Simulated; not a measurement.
Input file for the program:

Input:
```yaml
crystal:
  lattice:
    - [3.2652015531, 1.8851649956, 4.7420192719]
    - [-3.2652015531, 1.8851649956, 4.7420192719]
    - [0.0, -3.7703299912, 4.7420192719]
  atoms:
    - { symbol: Sn, position: [0.5300033367, 0.5300033367, 0.5300033367] }
    - { symbol: Sn, position: [0.0300033367, 0.0300033367, 0.0300033367] }
    - { symbol: Te, position: [0.8145642723, 0.8145642723, 0.8145642723] }
    - { symbol: Te, position: [0.3145642723, 0.3145642723, 0.3145642723] }
    - { symbol: O, position: [0.3923770066, 0.1556393012, 0.6345090832] }
    - { symbol: O, position: [0.6345090832, 0.3923770066, 0.1556393012] }
    - { symbol: O, position: [0.1556393012, 0.6345090832, 0.3923770066] }
    - { symbol: O, position: [0.1345090832, 0.6556393012, 0.8923770066] }
    - { symbol: O, position: [0.6556393012, 0.8923770066, 0.1345090832] }
    - { symbol: O, position: [0.8923770066, 0.1345090832, 0.6556393012] }
kpoints:
  mp_grid: { grid: [5, 5, 5] }
basis: { xc_grid: 2 }
hamiltonian:
  xc: pbe
  pseudopotentials: { kind: paw }
scf:
  occupations: { method: gaussian, width: 0.01 }
relax:
  f_tol: 0.01
  max_steps: 60
  cell: { stress_tol: 0.015 }
output: { eigenvalues: true }
```

Output (shortened):

```
Pseudopotential: Sn, paw, valence charge 14
Pseudopotential: Te, paw, valence charge 16
Pseudopotential: O, paw, valence charge 6
Functional definition: PBE
Crystal: 10 atoms, lattice volume = 175.135 Å³
Basis set: ecut = 420 eV, 3375 PW (Γ), exchange–correlation on 90×90×90 points (8 copies of the dense FFT grid, shifted against one another)
Bands: 58, of which v1, the nominal top of the filled ones, is band 48 counted from 1 (47 counted from 0)
Symmetry: 6 space group operations
Space group: R3c (ITA 161), of the structure as read, at distance tolerance 5.6e-5 Å
k-points: 19 of 125 (time reversal used)
SCF iter   1: F=—  HF=-29408.106629 eV  |F-HF|=—  |Δ(HF+E_count)|=         —  Δρ=2.73e-3  dr2=1.22e-2  ethr=1.77e-3  ⟨swp⟩=6.2  Hψ=4385  notcnv=0
preconditioner: auto → Resta (q_TF=auto, 2.468 Å⁻¹)
SCF iter   2: F=—  HF=-29408.104955 eV  |F-HF|=—  |Δ(HF+E_count)|=   1.67e-3  Δρ=1.51e-3  dr2=3.65e-3  ethr=1.27e-5  ⟨swp⟩=2.9  Hψ=2324  notcnv=0  defer=85
SCF iter   3: F=—  HF=-29408.105653 eV  |F-HF|=—  |Δ(HF+E_count)|=   6.97e-4  Δρ=4.93e-4  dr2=3.78e-4  ethr=3.80e-6  ⟨swp⟩=3.2  Hψ=2042  notcnv=0  defer=85
SCF iter   4: F=—  HF=-29408.105616 eV  |F-HF|=—  |Δ(HF+E_count)|=   3.67e-5  Δρ=2.01e-4  dr2=5.76e-5  ethr=3.93e-7  ⟨swp⟩=2.0  Hψ=1773  notcnv=0  defer=85
SCF iter   5: F=—  HF=-29408.105722 eV  |F-HF|=—  |Δ(HF+E_count)|=   1.06e-4  Δρ=1.60e-4  dr2=3.69e-5  ethr=6.00e-8  ⟨swp⟩=2.0  Hψ=1929  notcnv=0  defer=85
SCF iter   6: F=—  HF=-29408.105717 eV  |F-HF|=—  |Δ(HF+E_count)|=   4.92e-6  Δρ=3.03e-5  dr2=1.18e-6  ethr=3.84e-8  ⟨swp⟩=2.1  Hψ=1495  notcnv=0  defer=85
SCF iter   7: F=-29408.105718 eV  HF=-29408.105718 eV  |F-HF|=9.89e-8  |Δ(HF+E_count)|=   9.10e-7  Δρ=7.16e-6  dr2=7.82e-8  ethr=1.04e-10  ⟨swp⟩=8.6  Hψ=5783  notcnv=0
SCF 1 converged in 7 iterations: F = -29408.105718 eV  dr2 = 7.82e-8
relax step   1: F+E_penalty+E_count = -29408.10571842 eV  Δ(F+E_penalty+E_count) = +0.000e0 eV  max|allowed force component| = 1.175e-2 eV/Å  Δτ_max = 0.0000 Å  P = -0.027 GPa  Ω = 175.135 Å³  (7 SCF iters, dr2 threshold 1.00e-7 eV, accepted)
Crystal: 10 atoms, lattice volume = 175.103 Å³
iter 1 solved again at ethr=2.85e-9 eV; its pass at ethr=3.10e-3 eV (dr2=2.74e-6 eV) is discarded
SCF iter   1: F=—  HF=-29408.105810 eV  |F-HF|=—  |Δ(HF+E_count)|=         —  Δρ=5.10e-5  dr2=2.23e-6  ethr=2.85e-9  ⟨swp⟩=2.3  Hψ=4362  notcnv=0
preconditioner: auto → Resta (q_TF=auto, 2.468 Å⁻¹)
SCF iter   2: F=—  HF=-29408.105808 eV  |F-HF|=—  |Δ(HF+E_count)|=   1.76e-6  Δρ=2.47e-5  dr2=5.15e-7  ethr=2.32e-9  ⟨swp⟩=2.9  Hψ=1801  notcnv=0
SCF iter   3: F=—  HF=-29408.105808 eV  |F-HF|=—  |Δ(HF+E_count)|=   2.38e-8  Δρ=1.13e-5  dr2=1.59e-7  ethr=5.37e-10  ⟨swp⟩=2.0  Hψ=1463  notcnv=0
SCF iter   4: F=-29408.105808 eV  HF=-29408.105808 eV  |F-HF|=4.69e-9  |Δ(HF+E_count)|=   4.24e-9  Δρ=2.09e-6  dr2=7.53e-9  ethr=8.99e-12  ⟨swp⟩=3.6  Hψ=4476  notcnv=0
SCF 2 converged in 4 iterations: F = -29408.105808 eV  dr2 = 7.53e-9
relax step   2: F+E_penalty+E_count = -29408.10580778 eV  Δ(F+E_penalty+E_count) = -8.936e-5 eV  max|allowed force component| = 2.650e-3 eV/Å  Δτ_max = 0.0003 Å  P = +0.007 GPa  Ω = 175.103 Å³  energy of the carried Pulay correction = +8.594e-5 eV  (4 SCF …
Crystal: 10 atoms, lattice volume = 175.103 Å³
iter 1 solved again at ethr=2.65e-7 eV; its pass at ethr=3.10e-3 eV (dr2=2.55e-4 eV) is discarded
SCF iter   1: F=—  HF=-29408.105632 eV  |F-HF|=—  |Δ(HF+E_count)|=         —  Δρ=4.04e-6  dr2=1.85e-8  ethr=2.65e-7  ⟨swp⟩=3.4  Hψ=7666  notcnv=0
preconditioner: auto → Resta (q_TF=auto, 2.468 Å⁻¹)
SCF iter   2: F=—  HF=-29408.105709 eV  |F-HF|=—  |Δ(HF+E_count)|=   7.76e-5  Δρ=2.23e-6  dr2=8.20e-9  ethr=1.93e-11  ⟨swp⟩=4.6  Hψ=3228  notcnv=0
SCF iter   3: F=—  HF=-29408.105709 eV  |F-HF|=—  |Δ(HF+E_count)|=  3.78e-10  Δρ=1.11e-6  dr2=2.02e-9  ethr=8.55e-12  ⟨swp⟩=2.0  Hψ=1350  notcnv=0
SCF iter   4: F=—  HF=-29408.105709 eV  |F-HF|=—  |Δ(HF+E_count)|=   2.64e-9  Δρ=3.74e-7  dr2=2.32e-10  ethr=2.10e-12  ⟨swp⟩=2.0  Hψ=2014  notcnv=0
SCF iter   5: F=—  HF=-29408.105709 eV  |F-HF|=—  |Δ(HF+E_count)|=  1.06e-10  Δρ=2.97e-7  dr2=1.21e-10  ethr=1.00e-12  ⟨swp⟩=2.1  Hψ=2016  notcnv=0
SCF iter   6: F=-29408.105709 eV  HF=-29408.105709 eV  |F-HF|=3.64e-12  |Δ(HF+E_count)|=  2.18e-11  Δρ=7.37e-8  dr2=7.33e-12  ethr=1.00e-12  ⟨swp⟩=6.0  Hψ=5440  notcnv=0
SCF 3 converged in 6 iterations: F = -29408.105709 eV  dr2 = 7.33e-12
relax step   3: F+E_penalty+E_count = -29408.10570915 eV  Δ(F+E_penalty+E_count) = +9.863e-5 eV  max|allowed force component| = 2.652e-3 eV/Å  Δτ_max = 0.0000 Å  P = +0.006 GPa  Ω = 175.103 Å³  stress off target by 9.65e-3 GPa  SCF on the basis re-selected at …
basis re-selected at this cell: Δ(F+E_penalty+E_count) = +9.863e-5 eV, ΔP = -0.001 GPa vs the last step
the relaxation is at rest under the 6 symmetry operations that the run kept from its start: a minimum is not shown …
SCF converged after 6 iterations
Free energy (F): -29408.105709 eV
Harris-Foulkes:  -29408.105709 eV  (|F-HF|=3.64e-12)
Internal energy: -29408.105709 eV  (E = F + TS)
E sigma→0 (E₀):  -29408.105709 eV
Fermi energy:    8.575137 eV
--- Per-component energies (eV) ---
  E_band       = -836.563888
  E_kinetic    = 1777.402076
  E_local      = -7023.019588  (includes V_loc(G=0)·N_el)
  E_nonlocal   = -398.767626
  E_hartree    = 3720.796142
  E_xc         = -1457.002010
  E_vxc        = -964.601491  (∫ρ·V_xc dr)
  E_paw        = -18536.013298  (= ΣΔE_a)
  E_vpaw       = -1669.183724  (= ΣTr[D̂ρ^β])
  E_aug_tail   = 0.014108  (compensation charges beyond the density's cutoff)
  E_ewald      = -7491.515513
  E_smearing   =  0.000000  (= −TS)
  E_closure    =  0.000000  (closes the sum)
  Σ components = -29408.105709   (vs F -29408.105709, Δ=0.00e0)
  [band-id]    e_kinetic+e_local+e_nonlocal+2·e_hartree+e_vxc+e_vpaw+e_augmentation_tail = -836.563961   (vs E_band -836.563888, Δ=-7.38e-5)
--- Forces (eV/Å), atoms counted from 1 ---
  atom   1  Sn     0.00000000     0.00000000     0.00265243
  atom   2  Sn     0.00000000     0.00000000     0.00265243
  atom   3  Te     0.00000000     0.00000000    -0.00081362
  atom   4  Te     0.00000000     0.00000000    -0.00081362
  atom   5  O     -0.00097432     0.00211886    -0.00061302
  atom   6  O     -0.00134782    -0.00190322    -0.00061302
  atom   7  O      0.00232214    -0.00021564    -0.00061302
  atom   8  O     -0.00232214    -0.00021564    -0.00061302
  atom   9  O      0.00097432     0.00211886    -0.00061302
  atom  10  O      0.00134782    -0.00190322    -0.00061302
  max |Σ_I F_I| component: 4.88e-7 eV/Å
--- Stress (GPa, compression-positive) ---
        0.009652       0.000000       0.000000
        0.000000       0.009652       0.000000
        0.000000       0.000000      -0.002341
  P = ⅓ Tr σ = 0.0057 GPa (0.057 kbar)
--- Band table (eV; the first three rows and the last of 19) ---
  k-point 0: bands = ["-30.4898", "-30.4898", "-30.4882", "-30.4882", "-30.3881", "-30.3881", "-30.3868", "-30.3868", "-30.3253", "-30.3248", "-13.1283", "-13.0866", "-13.0866", "-13.0550", "-13.0484", "-13.0484", "-13.0317", "-13.0317", "-13.0166", …
  k-point 1: bands = ["-30.4897", "-30.4897", "-30.4884", "-30.4884", "-30.3880", "-30.3880", "-30.3869", "-30.3869", "-30.3252", "-30.3249", "-13.1264", "-13.0933", "-13.0815", "-13.0541", "-13.0467", "-13.0464", "-13.0334", "-13.0327", "-13.0200", …
  k-point 2: bands = ["-30.4893", "-30.4893", "-30.4888", "-30.4888", "-30.3876", "-30.3876", "-30.3872", "-30.3872", "-30.3251", "-30.3250", "-13.1195", "-13.1072", "-13.0694", "-13.0576", "-13.0418", "-13.0415", "-13.0365", "-13.0358", "-13.0259", …
  k-point 18: bands = ["-30.4894", "-30.4893", "-30.4888", "-30.4886", "-30.3877", "-30.3876", "-30.3872", "-30.3871", "-30.3251", "-30.3251", "-13.1043", "-13.1010", "-13.0692", "-13.0657", "-13.0558", "-13.0516", "-13.0311", "-13.0296", "-13.0266", …
--- Relaxed structure (2 steps of the walk, 2 accepted, 1 SCFs on fresh bases) ---
  F+E_penalty+E_count = -29408.10570915 eV   max|allowed force component| = 2.652e-3 eV/Å   (the final SCF, on the basis selected at the relaxed cell)
  cell:  # Å, volume = 175.1030 Å³
    - [3.264884645061562, 1.8849820286993686, 4.742063638153901]
    - [-3.264884645061562, 1.8849820286993686, 4.742063638153901]
    - [0.0, -3.7699640573987367, 4.742063638153901]
  atoms:
    - { symbol: Sn, position: [0.5299794201266598, 0.5299794201266598, 0.5299794201266599] }
    - { symbol: Sn, position: [0.02997942012665983, 0.02997942012665983, 0.029979420126659835] }
    - { symbol: Te, position: [0.814588744745187, 0.814588744745187, 0.8145887447451872] }
    - { symbol: Te, position: [0.31458874474518705, 0.31458874474518705, 0.31458874474518705] }
    - { symbol: O, position: [0.3924045112862978, 0.1556058653817904, 0.634514458460065] }
    - { symbol: O, position: [0.634514458460065, 0.3924045112862977, 0.15560586538179047] }
    - { symbol: O, position: [0.15560586538179033, 0.634514458460065, 0.3924045112862977] }
    - { symbol: O, position: [0.13451445846006493, 0.6556058653817903, 0.8924045112862977] }
    - { symbol: O, position: [0.6556058653817903, 0.8924045112862976, 0.1345144584600651] }
    - { symbol: O, position: [0.8924045112862977, 0.134514458460065, 0.6556058653817903] }
```

Cost: roughly 60 core-seconds on shared cores.

The start of the workflow was typed in or built on a structure type; neither database checked (COD, Materials Project) lists it. Whether it is the stable phase at ambient conditions was not checked. The PBE relaxation kept the symmetry of its start; its stability against distortions is not shown here. Scalar-relativistic: spin–orbit coupling is off unless named, which matters more the heavier the elements.

Potentials: the later of the program's two PAW sets.

The program is a plane-wave DFT code.
